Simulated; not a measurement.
AgI:
```yaml
crystal:
  lattice:
    - [0.00000, 3.28781, 3.28781]
    - [3.28781, 0.00000, 3.28781]
    - [3.28781, 3.28781, 0.00000]
  atoms:
    - { symbol: Ag, position: [0.00000, 0.00000, 0.00000] }
    - { symbol: I, position: [0.25000, 0.25000, 0.25000] }
```

x, y and z are the axes in which the lattice vectors are written.

Problem. Give the proper piezoelectric stress tensor with relaxed ions from plane-wave PAW r²SCAN.

Solution. In C/m², rows x, y, z, Voigt columns; mesh uncertainty up to 0.00.
```
0.00  0.00  0.00  0.19  0.00  0.00
0.00  0.00  0.00  0.00  0.19  0.00
0.00  0.00  0.00  0.00  0.00  0.19
```

The elastic tensor of the same run (GPa):

```
32.6  27.4  27.4   0.0   0.0   0.0
27.4  32.6  27.4   0.0   0.0   0.0
27.4  27.4  32.6   0.0   0.0   0.0
 0.0   0.0   0.0   7.7   0.0   0.0
 0.0   0.0   0.0   0.0   7.7   0.0
 0.0   0.0   0.0   0.0   0.0   7.7
```

Problem. Convert to strain constants d = e·S.

Solution. In pC/N:
```
 0.0   0.0   0.0  25.2   0.0   0.0
 0.0   0.0   0.0   0.0  25.2   0.0
 0.0   0.0   0.0   0.0   0.0  25.2
```

Space group F-43m (zinc blende). The cell was relaxed with r²SCAN under the symmetry of its start. The run is not spin-polarised. Signs of piezoelectric constants follow the polarity of the cell as given. Scalar-relativistic: spin–orbit coupling is off unless named, which matters more the heavier the elements.

Potentials: the earlier of the program's two PAW sets.
